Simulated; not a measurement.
The relaxed structure here is a generated cell of Pb: the first start was made by placing the elements on the sites of a structure type, and the end was not matched to a known phase here, so it may be hypothetical. Known forms of Pb include space group No. 225.

A relaxed structure of Pb. Level of theory: r2SCAN (plane waves to 500 eV, PAW, scalar-relativistic).

```xyz
4
Lattice="3.5255 0.0000 0.0000 -1.7628 3.0532 0.0000 0.0000 0.0000 11.5567" Properties=species:S:1:pos:R:3 pbc="T T T"
Pb     0.0000     0.0000     0.0000
Pb     0.0000     0.0000     5.7783
Pb     0.0000     2.0355     2.8892
Pb     1.7628     1.0177     8.6675
```

Q: Determine the symmetry and give the standard cell with its independent sites.

A: Space group P6₃/mmc (No. 194); a = 3.5255 Å, b = 3.5255 Å, c = 11.5567 Å, α = 90.00°, β = 90.00°, γ = 120.00°

| atom | site | symmetry | x | y | z |
|---|---|---|---|---|---|
| Pb | 2a | -3m. | 0.0000 | 0.0000 | 0.0000 |
| Pb | 2c | -6m2 | 0.3333 | 0.6667 | 0.2500 |

This is the AFLOW prototype A_hP4_194_ac (A3', as in La).

Q: Give the shortest distances between elements (the closest pairs, up to four, under 3.6 Å).

A: Pb–Pb 3.53 Å.

```yaml
volume_per_atom: 31.10 Å³
band_gap: zero (metallic)
Density of states at the Fermi level: about 0.41 states/eV/atom (0.05 eV Fermi–Dirac broadening, 15×15×4 k-mesh)
```

No spin polarisation in the result.

The run could not lose the symmetry of its start; a randomly shaken copy of 8 atoms returns to this structure.

All atoms sit on sites fixed by symmetry, so only the cell could relax.
